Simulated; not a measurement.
**How far is this Sn2F from the hull?**

Level of theory: DFT PBE, scalar-relativistic, plane waves, PAW. All cells share a 420 eV cutoff and Γ-centred k meshes spaced at most about 0.3 Å⁻¹ (about 0.25 or finer for metals, 2π included). No spin polarisation.

Formation energies are uncorrected and refer to the elements' standard structures at the same level (F₂ as a molecule). The references include grey tin.

These are static total energies at zero pressure. In Sn2F F-43m an odd number of electrons in the primitive cell allows no gap without spin; a larger cell or a magnetic state could open one.

The competitors are the elements and 4 reference phases of this chemical system (from databases or known types: Sn3F8, SnF2, SnF3, SnF4), relaxed at the same level; other known phases may be missing.

The candidate was reached from: Cu2Se type (F-43m).

```xyz
3
Lattice="0.0000 3.3502 3.3502 3.3502 0.0000 3.3502 3.3502 3.3502 0.0000" Properties=species:S:1:pos:R:3 pbc="T T T"
Sn    5.0253    5.0253    5.0253
Sn    3.3502    3.3502    3.3502
F     0.0000    0.0000    0.0000
```

Task: Into what would it decompose?

Result: Its formation energy is -0.588 eV/atom. The lowest competing mixture at this composition is this:

| phase | space group | source | share of atoms | ΔE_f (eV/atom) |
| --- | --- | --- | --- | --- |
| Sn | - | element | 0.5000 | 0.000 |
| SnF2 | P2_12_12_1 (No. 19) | COD | 0.5000 | -2.266 |

The mixture lies at -1.133 eV/atom, and the candidate lies 0.55 eV/atom above it. The candidate matches no cell in the subsets of the Crystallography Open Database and the Materials Project at hand. A phase this far over the hull is unlikely to be made.
